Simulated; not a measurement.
Input and command of a calculation (plane waves; scalar-relativistic PAW potentials unless the input names others):

```yaml
crystal:
  lattice:
    - [0.0, 2.6758036158, 2.6758036158]
    - [2.6758036158, 0.0, 2.6758036158]
    - [2.6758036158, 2.6758036158, 0.0]
  atoms:
    - { symbol: Co, position: [0.5, 0.5, 0.5], spin: 1.7 }
    - { symbol: Co, position: [0.25, 0.25, 0.25], spin: 1.7 }
    - { symbol: Co, position: [0.75, 0.75, 0.75], spin: 1.7 }
    - { symbol: H, position: [0.0, 0.0, 0.0] }
basis:
  ecutwfc: 420
kpoints:
  mp_grid: { grid: [8, 8, 8] }
hamiltonian:
  xc: pbe
  dispersion: d3bj
scf:
  occupations: { method: gaussian, width: 0.1 }
output:
  forces: true
  eigenvalues: true
  stress: true
magnetization:
  spin_polarized: true
```

```bash
dft run input.yaml --threads 1 --pin off --max-ram 2560MiB --backend cpu --events-out ev --progress --plain --runs-dir out
```

Abridged log:
```
Basis set: ecut = 420 eV, 725 PW (Γ), exchange–correlation on 54×54×54 points (8 copies of the dense FFT grid, shifted against one another)
Bands: 35, of which v1, the nominal top of the filled ones, is band 26 counted from 1 (25 counted from 0)
Symmetry: 48 space group operations
k-points: 29 of 512
SCF iter   1: F=—  HF=-15391.320789 eV  |F-HF|=—  |Δ(HF+E_count)|=         —  Δρ=8.48e-2 (↑3.11e-2 ↓8.48e-2) dr2=1.96e0  dr2_m=6.09e-1  M=4.917 μB ∫|m|=5.114 μB  β_m=0.30  ethr=3.10e-3  ⟨swp⟩=5.6  Hψ=6717  notcnv=0
Mixer restart at iter 1: flushing history
spin=Collinear: Kerker preconditioning applied to the charge; magnetization (m = ρ↑ − ρ↓) channel mixes plain (no charge-response kernel on spin).
SCF iter   2: F=—  HF=-15390.994702 eV  |F-HF|=—  |Δ(HF+E_count)|=   3.26e-1  Δρ=3.81e-2 (↑2.92e-2 ↓3.81e-2) dr2=2.57e-1  dr2_m=3.40e-1  M=4.908 μB ∫|m|=5.156 μB  β_m=0.39  ethr=3.10e-3  ⟨swp⟩=2.5  Hψ=3286  notcnv=0  defer=147
SCF iter   3: F=—  HF=-15392.242083 eV  |F-HF|=—  |Δ(HF+E_count)|=    1.25e0  Δρ=2.14e-2 (↑2.14e-2 ↓1.62e-2) dr2=2.47e-1  dr2_m=7.54e-2  M=4.748 μB ∫|m|=5.079 μB  β_m=0.64  ethr=4.95e-4  ⟨swp⟩=2.0  Hψ=2659  notcnv=0  defer=147
SCF iter   4: F=—  HF=-15393.185301 eV  |F-HF|=—  |Δ(HF+E_count)|=   9.43e-1  Δρ=2.01e-2 (↑2.01e-2 ↓1.51e-2) dr2=3.59e-1  dr2_m=9.60e-3  M=4.581 μB ∫|m|=4.984 μB  β_m=0.82  ethr=4.75e-4  ⟨swp⟩=2.0  Hψ=2611  notcnv=0  defer=146
SCF iter   5: F=—  HF=-15393.428194 eV  |F-HF|=—  |Δ(HF+E_count)|=   2.43e-1  Δρ=1.18e-2 (↑4.61e-3 ↓1.18e-2) dr2=4.71e-2  dr2_m=9.14e-3  M=4.478 μB ∫|m|=4.916 μB  β_m=0.70  ethr=4.75e-4  ⟨swp⟩=2.7  Hψ=3696  notcnv=0  defer=153
SCF iter   6: F=—  HF=-15393.426379 eV  |F-HF|=—  |Δ(HF+E_count)|=   1.81e-3  Δρ=8.21e-3 (↑3.74e-3 ↓8.21e-3) dr2=2.14e-2  dr2_m=3.17e-3  M=4.451 μB ∫|m|=4.903 μB  β_m=0.77  ethr=9.06e-5  ⟨swp⟩=2.0  Hψ=3419  notcnv=0  defer=153
SCF iter   7: F=—  HF=-15393.425173 eV  |F-HF|=—  |Δ(HF+E_count)|=   1.21e-3  Δρ=1.52e-3 (↑8.23e-4 ↓1.52e-3) dr2=7.87e-4  dr2_m=1.20e-4  M=4.467 μB ∫|m|=4.921 μB  β_m=0.86  ethr=4.12e-5  ⟨swp⟩=2.1  Hψ=2969  notcnv=0  defer=153
SCF iter   8: F=—  HF=-15393.426310 eV  |F-HF|=—  |Δ(HF+E_count)|=   1.14e-3  Δρ=2.35e-4 (↑2.35e-4 ↓2.12e-4) dr2=4.63e-5  dr2_m=2.03e-7  M=4.478 μB ∫|m|=4.930 μB  β_m=0.93  ethr=1.51e-6  ⟨swp⟩=2.0  Hψ=3622  notcnv=0  defer=153
SCF iter   9: F=—  HF=-15393.426354 eV  |F-HF|=—  |Δ(HF+E_count)|=   4.46e-5  Δρ=1.88e-4 (↑5.51e-5 ↓1.88e-4) dr2=1.21e-5  dr2_m=2.26e-6  M=4.479 μB ∫|m|=4.931 μB  β_m=0.97  ethr=8.91e-8  ⟨swp⟩=2.0  Hψ=2735  notcnv=0  defer=154
SCF iter  10: F=—  HF=-15393.426354 eV  |F-HF|=—  |Δ(HF+E_count)|=   4.99e-7  Δρ=3.11e-5 (↑2.32e-5 ↓3.11e-5) dr2=5.14e-7  dr2_m=2.27e-8  M=4.480 μB ∫|m|=4.932 μB  β_m=0.89  ethr=2.33e-8  ⟨swp⟩=2.1  Hψ=2661  notcnv=0  defer=154
SCF iter  11: F=—  HF=-15393.426354 eV  |F-HF|=—  |Δ(HF+E_count)|=   3.72e-8  Δρ=4.17e-5 (↑1.13e-5 ↓4.17e-5) dr2=6.97e-7  dr2_m=8.83e-8  M=4.480 μB ∫|m|=4.932 μB  β_m=0.89  ethr=9.88e-10  ⟨swp⟩=2.0  Hψ=2686  notcnv=0  defer=154
SCF iter  12: F=—  HF=-15393.426354 eV  |F-HF|=—  |Δ(HF+E_count)|=   3.00e-8  Δρ=1.05e-5 (↑4.21e-6 ↓1.05e-5) dr2=6.03e-8  dr2_m=4.24e-9  M=4.480 μB ∫|m|=4.932 μB  β_m=0.89  ethr=9.88e-10  ⟨swp⟩=1.8  Hψ=2375  notcnv=0  defer=154
SCF iter  13: F=-15393.426354 eV  HF=-15393.426354 eV  |F-HF|=1.86e-10  |Δ(HF+E_count)|=   3.24e-9  Δρ=1.45e-6 (↑6.71e-7 ↓1.45e-6) dr2=6.91e-10  dr2_m=2.10e-10  M=4.480 μB ∫|m|=4.932 μB  ethr=1.16e-10  ⟨swp⟩=7.2  Hψ=7544  notcnv=0
SCF 1 converged in 13 iterations: F = -15393.426354 eV  dr2 = 6.91e-10
SCF converged after 13 iterations
Magnetization: 4.4797 μB (28.2398 up, 23.7602 down)
Absolute magnetization: 4.9338 μB (∫|ρ↑−ρ↓|, with the PAW one-centre terms)
Spin contamination: 0.0813 ħ² per cell (⟨S²⟩ above its minimum at these occupations)
Per-site moments (μB) at R_I (Å): [(1.80222515, 0.95589198), (1.43490684, 0.95589198), (1.43490684, 0.95589198), (-0.01994781, 0.95589198)]
Free energy (F): -15393.426354 eV
Harris-Foulkes:  -15393.426354 eV  (|F-HF|=1.86e-10)
Internal energy: -15393.407077 eV  (E = F + TS)
E sigma→0 (E₀):  -15393.416715 eV
Entropy (-TS):   -0.019277 eV (-4.819 meV/atom)
Fermi energy:    16.174137 eV
  E_disp       = -1.332079  (pairwise vdW)
--- Forces (eV/Å), atoms counted from 1 ---
  atom   1  Co     0.00000000     0.00000000     0.00000000
  atom   2  Co     0.00000000     0.00000000     0.00000000
  atom   3  Co     0.00000000     0.00000000     0.00000000
  atom   4  H      0.00000000     0.00000000     0.00000000
--- Stress (GPa, compression-positive) ---
       -5.244667       0.000000       0.000000
        0.000000      -5.244667       0.000000
        0.000000       0.000000      -5.244667
  P = ⅓ Tr σ = -5.2447 GPa (-52.447 kbar)
```

Apart from outputs, empty bands and the relaxation, which only the reference makes, the input differs from a reference run on usual settings in kpoints.mp_grid.grid: [16, 16, 16] → [8, 8, 8]; hamiltonian.dispersion: not typed → "d3bj". The reference, at the same geometry, ended its own course with pressure 0.00 GPa, largest force 0.000 eV/Å, no gap on the mesh. This run converged in 13 SCF iterations with an energy at zero smearing 333 meV/atom below the reference's (the Hamiltonian itself differs), pressure -5.24 GPa, largest force 0.000 eV/Å, no gap on the mesh. Its k mesh is looser than usual. The Hamiltonian differs as well, so the change in the result can't be put down to that alone.

Time: 5.9 s on 1 thread of Arm Neoverse V2 (shared host), peak memory 0.37 GiB.